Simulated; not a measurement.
PbF₂, in the lowest among the structures calculated here: Fm-3m (No. 225), cF12, fluorite type; a = 5.8986 Å, b = 5.8986 Å, c = 5.8986 Å, α = 90.00°, β = 90.00°, γ = 90.00°; Pb 4a (0.000, 0.000, 0.000); F 8c (0.250, 0.250, 0.250). The numbers are results of PBEsol (plane waves to 420 eV, PAW, scalar-relativistic), not measurements. Element references, the lowest calculated here: Pb (Fm-3m), F (R-3m, a generated molecular cell); gases are represented by their molecular solids.

**Question.** Predict the formation energy of this Fm-3m form of PbF2 from the elements from PBEsol.

**Answer.** -2.33 eV/atom.

Static energies, no anion corrections, no zero-point energy. Values are rounded to 0.01 eV/atom. Spin-orbit coupling is missing from these energies, which matters for elements this heavy. The compounds carry no spin polarisation.
